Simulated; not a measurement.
Input file for the program:

Input:
```yaml
crystal:
  lattice:
    - [3.2486421045, 0.0, 0.0]
    - [-1.6243210523, 2.8418248387, 0.0]
    - [0.0, 0.0, 36.0]
  periodic: [true, true, false]
  atoms:
    - { symbol: F, position: [0.3333333333, 0.6666666667, 0.4314031821] }
    - { symbol: Zr, position: [0.6666666667, 0.3333333333, 0.4678239407] }
    - { symbol: N, position: [0.0, 0.0, 0.5] }
    - { symbol: Zr, position: [0.3333333333, 0.6666666667, 0.5321760593] }
    - { symbol: F, position: [0.6666666667, 0.3333333333, 0.5685968179] }
kpoints:
  mp_grid: { grid: [24, 24, 1] }
hamiltonian:
  xc: r2scan
  dispersion: d4
  pseudopotentials: { kind: paw }
scf:
  occupations: { method: gaussian, width: 0.05 }
relax:
  f_tol: 0.005
  max_steps: 150
output:
  eigenvalues: true
  stress: true
  write_potential: true
  volumetric_format: []
```

Output (shortened):

```
WARN output.stress: scf.convergence.dr2_threshold = 2.5e-8 eV (the default of a walk held to its f_tol) is looser than the 5e-10 eV advised for a printed …
Pseudopotential: F, paw, valence charge 7
Pseudopotential: Zr, paw, valence charge 12
Pseudopotential: N, paw, valence charge 5
Functional definition: r2SCAN
Crystal: 5 atoms, lattice volume = 332.355 Å³
Basis set: ecut = 500 eV, 8325 PW (Γ), exchange–correlation on 96×96×1080 points (64 copies of the dense FFT grid, shifted against one another)
Bands: 27, of which v1, the nominal top of the filled ones, is band 22 counted from 1 (21 counted from 0)
Symmetry: 4 space group operations
Space group: C2/m (ITA 12), of the structure as read, at distance tolerance 6.9e-5 Å
k-points: 157 of 576
SCF iter   1: F=—  HF=-10402.055312 eV  |F-HF|=—  |Δ(HF+E_count)|=         —  Δρ=6.60e-3  dr2=1.39e-1  dr2_τ=2.21e-1  ethr=1.77e-3  ⟨swp⟩=12.4  Hψ=31075  notcnv=0
preconditioner: auto → LDOS
SCF iter   2: F=—  HF=-10402.208516 eV  |F-HF|=—  |Δ(HF+E_count)|=   1.53e-1  Δρ=5.50e-3  dr2=5.48e-2  dr2_τ=8.22e-3  ethr=3.23e-4  ⟨swp⟩=4.1  Hψ=12090  notcnv=0  defer=189
SCF iter   3: F=—  HF=-10402.195544 eV  |F-HF|=—  |Δ(HF+E_count)|=   1.30e-2  Δρ=1.15e-3  dr2=3.55e-3  dr2_τ=1.99e-4  ethr=1.27e-4  ⟨swp⟩=3.1  Hψ=9290  notcnv=0  defer=189
SCF iter   4: F=—  HF=-10402.195041 eV  |F-HF|=—  |Δ(HF+E_count)|=   5.03e-4  Δρ=1.70e-4  dr2=4.31e-5  dr2_τ=2.18e-5  ethr=8.26e-6  ⟨swp⟩=3.4  Hψ=9176  notcnv=0  defer=189
SCF iter   5: F=—  HF=-10402.195148 eV  |F-HF|=—  |Δ(HF+E_count)|=   1.06e-4  Δρ=7.34e-5  dr2=1.75e-5  dr2_τ=3.20e-6  ethr=1.00e-7  ⟨swp⟩=3.7  Hψ=10170  notcnv=0  defer=189
SCF iter   6: F=-10402.195150 eV  HF=-10402.195149 eV  |F-HF|=1.06e-6  |Δ(HF+E_count)|=   8.95e-7  Δρ=1.68e-5  dr2=5.65e-7  dr2_τ=1.04e-7  ethr=1.45e-9  ⟨swp⟩=28.2  Hψ=59823  notcnv=0
SCF 1 converged in 6 iterations: F = -10402.195150 eV  dr2 = 5.65e-7
relax step   1: F+E_penalty+E_count = -10402.19514957 eV  Δ(F+E_penalty+E_count) = +0.000e0 eV  max|allowed force component| = 7.983e-2 eV/Å  Δτ_max = 0.0000 Å  (6 SCF iters, dr2 threshold 6.25e-7 eV, accepted)
Crystal: 5 atoms, lattice volume = 332.355 Å³
iter 1 solved again at ethr=1.34e-5 eV; its pass at ethr=3.10e-3 eV (dr2=5.75e-3 eV) is discarded
SCF iter   1: F=—  HF=-10402.182002 eV  |F-HF|=—  |Δ(HF+E_count)|=         —  Δρ=1.25e-3  dr2=5.53e-3  dr2_τ=1.07e-1  ethr=1.34e-5  ⟨swp⟩=3.1  Hψ=17222  notcnv=0  defer=176
preconditioner: auto → LDOS
SCF iter   2: F=—  HF=-10402.195458 eV  |F-HF|=—  |Δ(HF+E_count)|=   1.35e-2  Δρ=4.99e-4  dr2=9.65e-4  dr2_τ=1.52e-4  ethr=1.29e-5  ⟨swp⟩=2.9  Hψ=9001  notcnv=0  defer=176
SCF iter   3: F=—  HF=-10402.195412 eV  |F-HF|=—  |Δ(HF+E_count)|=   4.53e-5  Δρ=1.44e-4  dr2=6.62e-5  dr2_τ=9.34e-6  ethr=2.25e-6  ⟨swp⟩=3.7  Hψ=9838  notcnv=0  defer=176
SCF iter   4: F=—  HF=-10402.195464 eV  |F-HF|=—  |Δ(HF+E_count)|=   5.20e-5  Δρ=3.47e-5  dr2=2.31e-6  dr2_τ=8.87e-7  ethr=1.54e-7  ⟨swp⟩=3.2  Hψ=8501  notcnv=0  defer=175
SCF iter   5: F=—  HF=-10402.195466 eV  |F-HF|=—  |Δ(HF+E_count)|=   1.96e-6  Δρ=1.43e-5  dr2=4.84e-7  dr2_τ=9.31e-8  ethr=9.26e-10  ⟨swp⟩=28.5  Hψ=57928  notcnv=0
SCF iter   6: F=-10402.195466 eV  HF=-10402.195466 eV  |F-HF|=1.86e-8  |Δ(HF+E_count)|=   1.44e-7  Δρ=3.81e-6  dr2=4.06e-8  dr2_τ=2.67e-9  ethr=9.26e-10  ⟨swp⟩=16.4  Hψ=43840  notcnv=0
SCF 2 converged in 6 iterations: F = -10402.195466 eV  dr2 = 4.06e-8
relax step   2: F+E_penalty+E_count = -10402.19546649 eV  Δ(F+E_penalty+E_count) = -3.169e-4 eV  max|allowed force component| = 1.409e-1 eV/Å  Δτ_max = 0.0250 Å  (6 SCF iters, dr2 threshold 3.98e-7 eV, accepted)
Crystal: 5 atoms, lattice volume = 332.355 Å³
SCF iter   1: F=—  HF=-10402.189349 eV  |F-HF|=—  |Δ(HF+E_count)|=         —  Δρ=5.73e-4  dr2=1.04e-3  dr2_τ=2.09e-2  ethr=2.53e-5  ⟨swp⟩=3.2  Hψ=12411  notcnv=0  defer=175
preconditioner: auto → LDOS
SCF iter   2: F=—  HF=-10402.196908 eV  |F-HF|=—  |Δ(HF+E_count)|=   7.56e-3  Δρ=2.12e-4  dr2=1.80e-4  dr2_τ=2.63e-5  ethr=2.42e-6  ⟨swp⟩=3.1  Hψ=10979  notcnv=0  defer=178
SCF iter   3: F=—  HF=-10402.196913 eV  |F-HF|=—  |Δ(HF+E_count)|=   4.52e-6  Δρ=9.55e-5  dr2=2.52e-5  dr2_τ=3.15e-6  ethr=4.18e-7  ⟨swp⟩=3.5  Hψ=9364  notcnv=0  defer=178
SCF iter   4: F=-10402.196911 eV  HF=-10402.196911 eV  |F-HF|=6.22e-7  |Δ(HF+E_count)|=   2.39e-6  Δρ=1.82e-5  dr2=6.48e-7  dr2_τ=1.58e-7  ethr=2.89e-9  ⟨swp⟩=25.1  Hψ=60595  notcnv=0
SCF 3 converged in 4 iterations: F = -10402.196911 eV  dr2 = 6.48e-7
relax step   3: F+E_penalty+E_count = -10402.19691117 eV  Δ(F+E_penalty+E_count) = -1.445e-3 eV  max|allowed force component| = 9.165e-3 eV/Å  Δτ_max = 0.0105 Å  (4 SCF iters, dr2 threshold 1.24e-6 eV, accepted)
Crystal: 5 atoms, lattice volume = 332.355 Å³
SCF iter   1: F=—  HF=-10402.196818 eV  |F-HF|=—  |Δ(HF+E_count)|=         —  Δρ=6.26e-5  dr2=1.10e-5  dr2_τ=2.94e-4  ethr=3.38e-7  ⟨swp⟩=2.0  Hψ=8877  notcnv=0
preconditioner: auto → LDOS
SCF iter   2: F=—  HF=-10402.196934 eV  |F-HF|=—  |Δ(HF+E_count)|=   1.17e-4  Δρ=1.74e-5  dr2=9.36e-7  dr2_τ=1.34e-7  ethr=2.57e-8  ⟨swp⟩=3.7  Hψ=11411  notcnv=0
SCF iter   3: F=—  HF=-10402.196935 eV  |F-HF|=—  |Δ(HF+E_count)|=   3.02e-7  Δρ=6.09e-6  dr2=1.45e-7  dr2_τ=1.50e-8  ethr=2.18e-9  ⟨swp⟩=3.7  Hψ=9875  notcnv=0
SCF iter   4: F=-10402.196935 eV  HF=-10402.196935 eV  |F-HF|=9.42e-9  |Δ(HF+E_count)|=   1.06e-9  Δρ=2.00e-6  dr2=9.38e-9  dr2_τ=1.88e-9  ethr=5.81e-11  ⟨swp⟩=21.5  Hψ=49112  notcnv=0
SCF 4 converged in 4 iterations: F = -10402.196935 eV  dr2 = 9.38e-9
relax step   4: F+E_penalty+E_count = -10402.19693465 eV  Δ(F+E_penalty+E_count) = -2.349e-5 eV  max|allowed force component| = 5.085e-3 eV/Å  Δτ_max = 0.0014 Å  (4 SCF iters, accepted)
Crystal: 5 atoms, lattice volume = 332.355 Å³
SCF iter   1: F=—  HF=-10402.196832 eV  |F-HF|=—  |Δ(HF+E_count)|=         —  Δρ=5.60e-5  dr2=6.94e-6  dr2_τ=1.81e-4  ethr=1.67e-7  ⟨swp⟩=2.6  Hψ=10173  notcnv=0
preconditioner: auto → LDOS
SCF iter   2: F=—  HF=-10402.196939 eV  |F-HF|=—  |Δ(HF+E_count)|=   1.07e-4  Δρ=1.70e-5  dr2=5.95e-7  dr2_τ=7.45e-8  ethr=1.61e-8  ⟨swp⟩=3.7  Hψ=11024  notcnv=0
SCF iter   3: F=-10402.196940 eV  HF=-10402.196940 eV  |F-HF|=3.84e-8  |Δ(HF+E_count)|=   3.61e-7  Δρ=3.41e-6  dr2=1.57e-8  dr2_τ=3.35e-9  ethr=5.81e-11  ⟨swp⟩=19.9  Hψ=56396  notcnv=0
SCF 5 converged in 3 iterations: F = -10402.196940 eV  dr2 = 1.57e-8
relax step   5: F+E_penalty+E_count = -10402.19693977 eV  Δ(F+E_penalty+E_count) = -5.116e-6 eV  max|allowed force component| = 3.629e-3 eV/Å  Δτ_max = 0.0009 Å  (3 SCF iters, accepted)
Crystal: 5 atoms, lattice volume = 332.355 Å³
iter 1 solved again at ethr=3.66e-11 eV; its pass at ethr=3.10e-3 eV (dr2=1.57e-8 eV) is discarded
SCF iter   1: F=—  HF=-10402.196940 eV  |F-HF|=—  |Δ(HF+E_count)|=         —  Δρ=3.41e-6  dr2=1.57e-8  dr2_τ=3.35e-9  ethr=3.66e-11  ⟨swp⟩=1.0  Hψ=23926  notcnv=0
preconditioner: auto → LDOS
SCF iter   2: F=-10402.196940 eV  HF=-10402.196940 eV  |F-HF|=5.08e-9  |Δ(HF+E_count)|=   3.83e-8  Δρ=1.08e-6  dr2=3.45e-9  dr2_τ=3.50e-10  ethr=3.66e-11  ⟨swp⟩=15.6  Hψ=43342  notcnv=0
SCF 6 converged in 2 iterations: F = -10402.196940 eV  dr2 = 3.45e-9
WARN: The output density's exchange-correlation potential varies sharply where the density is thin …
the relaxation is at rest under the 4 symmetry operations that the run kept from its start: a minimum is not shown …
SCF converged after 2 iterations
Stability not checked: this state was not tested for a lower state beside it, because too few of the mixer's solves of this state at the end of the SCF gave a …
Free energy (F): -10402.196940 eV
Harris-Foulkes:  -10402.196940 eV  (|F-HF|=5.08e-9)
Internal energy: -10402.195077 eV  (E = F + TS)
E sigma→0 (E₀):  -10402.196009 eV
Entropy (-TS):   -0.001862 eV (-0.372 meV/atom)
Fermi energy:    -3.405106 eV
--- Per-component energies (eV) ---
  E_band       = -987.886023
  E_kinetic    = 1222.136528
  E_local      = -129552.845601  (includes V_loc(G=0)·N_el)
  E_nonlocal   = 348.246742
  E_hartree    = 64005.703867
  E_xc         = -533.607090
  E_vxc        = -745.063222  (∫ρ·V_xc dr)
  E_paw        = -6476.196192  (= ΣΔE_a)
  E_vpaw       = -319.056460  (= ΣTr[D̂ρ^β])
  E_aug_tail   = 0.002111  (compensation charges beyond the density's cutoff)
  E_vtau       = 47.281094  (kinetic-family band-sum trace: ∫τ·v_τ [+ j·A + Jᵃ·Aᵃ] dr)
  E_ewald      = 60585.026934
  E_disp       = -0.240546  (pairwise vdW)
  E_core_change = -0.421831  (= ΣΔE_core)
  E_smearing   = -0.001862  (= −TS)
  E_closure    = 0.000000  (closes the sum)
  Σ components = -10402.196940   (vs F -10402.196940, Δ=0.00e0)
  [band-id]    e_kinetic+e_local+e_nonlocal+2·e_hartree+e_vxc+e_vpaw+e_augmentation_tail+e_vtau = -987.891074   (vs E_band -987.886023, Δ=-5.05e-3)
--- Forces (eV/Å), atoms counted from 1 ---
  atom   1  F      0.00000000     0.00212665    -0.00060691
  atom   2  Zr     0.00000000    -0.00368332     0.00051817
  atom   3  N      0.00000000     0.00000000     0.00000000
  atom   4  Zr     0.00000000     0.00368332    -0.00051817
  atom   5  F      0.00000000    -0.00212665     0.00060691
  max |Σ_I F_I| component: 0.00e0 eV/Å
--- 2D stress c σ (N/m, compression-positive) ---
        1.403414       0.000000       0.000000
        0.000000       0.715659       0.000000
        0.000000       0.000000       0.000000
  P = ½ c Tr σ = 1.0595 N/m
--- Band table (eV; the first three rows and the last of 157) ---
  k-point 0: bands = ["-55.1964", "-55.0158", "-33.5512", "-32.7945", "-32.2504", "-32.2453", "-32.1252", "-32.1110", "-30.7622", "-30.4551", "-20.3825", "-12.4510", "-11.7407", "-11.7066", "-11.6327", "-11.4590", "-11.4363", "-9.7107", "-9.2652", "-9.2126", …
  k-point 1: bands = ["-55.1942", "-55.0149", "-33.5415", "-32.8053", "-32.2531", "-32.2510", "-32.1574", "-32.1113", "-30.7454", "-30.4567", "-20.3789", "-12.4252", "-11.8049", "-11.7005", "-11.5657", "-11.4820", "-11.4369", "-9.6981", "-9.2973", "-9.2176", …
  k-point 2: bands = ["-55.1876", "-55.0123", "-33.5128", "-32.8385", "-32.2710", "-32.2670", "-32.2345", "-32.1127", "-30.7016", "-30.4619", "-20.3685", "-12.3515", "-11.8845", "-11.6835", "-11.5528", "-11.4744", "-11.4388", "-9.6657", "-9.3821", "-9.2304", …
  k-point 156: bands = ["-55.0382", "-54.9811", "-33.3598", "-33.3269", "-32.7796", "-32.7212", "-32.4274", "-32.2290", "-30.5785", "-30.4724", "-20.2100", "-12.1691", "-12.0570", "-11.6567", "-11.6330", "-11.5217", "-11.5064", "-9.7269", "-9.6190", …
  ° read free of the cell's end (the report's vacuum.weakly_bound_levels)
--- Relaxed structure (5 steps of the walk, 5 accepted, 0 SCFs on fresh bases) ---
  F+E_penalty+E_count = -10402.19693977 eV   max|allowed force component| = 3.629e-3 eV/Å
  cell:  # Å, volume = 332.3546 Å³
    - [3.2486421045, 2.857894894118867e-11, 0.0]
    - [-1.624321052275, 2.8418248386857106, 0.0]
    - [0.0, 0.0, 36.0]
  atoms:
    - { symbol: F, position: [0.33496832388905295, 0.669936647778106, 0.4310577129646438] }
    - { symbol: Zr, position: [0.667671963810572, 0.3353439276211441, 0.46765310018088674] }
    - { symbol: N, position: [0.0, 0.0, 0.5] }
    - { symbol: Zr, position: [0.33232803618942786, 0.6646560723788558, 0.5323468998191133] }
    - { symbol: F, position: [0.6650316761109469, 0.3300633522218939, 0.5689422870353562] }
```

Cost: very roughly 12 core-minutes on shared cores.

This run is a variant of the relaxed cell: strain -1 % along x, +0 % along y, atoms relaxed.

The layer was typed in or built on a layer type; whether it exists free-standing was not checked. The strained cell keeps its size and symmetry.

Potentials: the later of the program's two PAW sets.

The program is a plane-wave DFT code.
